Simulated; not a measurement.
According to r²SCAN in a plane-wave PAW code, BP in the rock salt structure (Fm-3m) relaxes to a = 4.318 Å. P has 6 nearest neighbours from 2.16 Å (octahedral); B has 6 nearest neighbours from 2.16 Å (octahedral). Against the elements it lies at 0.72 eV/atom, with no fitted shifts.

Electronic character: metallic (no gap).

The bulk modulus is 162 GPa. The relaxed-ion elastic constants in GPa are C11 = 219, C12 = 132, C44 = 77.1. The elastic constants imply a Debye temperature near 652 K. Bader charges are P -0.03, B +0.03 e.

The start of the workflow was typed in or built on a structure type; neither database checked (COD, Materials Project) lists it. It is not the phase usual at ambient conditions (space group No. 216). The r²SCAN relaxation kept the symmetry of its start; its stability against distortions is not shown here. Its formation energy is positive at this level, so this hypothetical phase is unstable against separation into the elements. As this level gives no gap, shear constants depend on the k-mesh and smearing (Fermi–Dirac, 0.1 eV here). The references are the lowest solids computed at this level, not always the standard phases.

Potentials: the earlier of the program's two PAW sets. The files were generated under PBE; for other functionals the program regenerates the frozen cores, and for LDA and PBEsol the local potential too.
